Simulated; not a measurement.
GaAgSe2 (chalcopyrite)

```cif
data_Ag4Ga4Se8
_chemical_formula_sum 'Ag4 Ga4 Se8'
_space_group_name_H-M_alt 'I-42d'
_space_group_IT_number 122
_space_group_name_Hall 'I -4 2bw'
_cell_length_a 6.04581
_cell_length_b 6.04581
_cell_length_c 11.26576
_cell_angle_alpha 90.000
_cell_angle_beta 90.000
_cell_angle_gamma 90.000
loop_
_atom_site_label
_atom_site_type_symbol
_atom_site_symmetry_multiplicity
_atom_site_Wyckoff_symbol
_atom_site_fract_x
_atom_site_fract_y
_atom_site_fract_z
_atom_site_occupancy
Ag1 Ag 4 a 0.00000 0.00000 0.00000 1
Ga1 Ga 4 b 0.00000 0.00000 0.50000 1
Se1 Se 8 d 0.25000 0.22139 0.37500 1
```
(The calculation used a cell of 8 atoms; values per cell refer to that cell.)

E(V) scan at fixed shape, V₀ the volume above. The atoms relax within the cell's symmetry.

These are PBE (plane waves to 420 eV, PAW, scalar-relativistic) values and carry that method's errors. k mesh 8×8×8 (Γ-centred), Fermi-Dirac smearing 0.05 eV. The energy includes the smearing's −TS. Stress and pressure are positive under compression. GaAgSe2 was relaxed with its symmetry unable to fall. Relaxed GaAgSe2 has the space group of a phase filed in the COD or a table of measured cells, and wasn't matched to it further. ΔE is measured from the relaxed starting cell.

```json
[
 {"V/V₀": "0.940", "ΔE (kJ/mol of atoms)": "1.59", "P (GPa)": "3.63"},
 {"V/V₀": "0.952", "ΔE (kJ/mol of atoms)": "0.99", "P (GPa)": "2.80"},
 {"V/V₀": "0.964", "ΔE (kJ/mol of atoms)": "0.54", "P (GPa)": "2.02"},
 {"V/V₀": "0.976", "ΔE (kJ/mol of atoms)": "[?]", "P (GPa)": "1.30"},
 {"V/V₀": "0.988", "ΔE (kJ/mol of atoms)": "0.06", "P (GPa)": "0.62"},
 {"V/V₀": "1.000", "ΔE (kJ/mol of atoms)": "0.00", "P (GPa)": "-0.01"},
 {"V/V₀": "1.012", "ΔE (kJ/mol of atoms)": "0.06", "P (GPa)": "-0.59"},
 {"V/V₀": "1.024", "ΔE (kJ/mol of atoms)": "[?]", "P (GPa)": "-1.13"},
 {"V/V₀": "1.036", "ΔE (kJ/mol of atoms)": "[?]", "P (GPa)": "-1.64"},
 {"V/V₀": "1.048", "ΔE (kJ/mol of atoms)": "0.82", "P (GPa)": "-2.11"},
 {"V/V₀": "1.060", "ΔE (kJ/mol of atoms)": "1.26", "P (GPa)": "-2.54"}
]
```

**Question.** Some entries are withheld; supply them.

**Answer.** 
- 0.976, ΔE (kJ/mol of atoms): 0.23
- 1.024, ΔE (kJ/mol of atoms): 0.22
- 1.036, ΔE (kJ/mol of atoms): 0.48

(A scan under strain: stresses follow from slopes of the energy per volume, elastic moduli from its curvatures.)
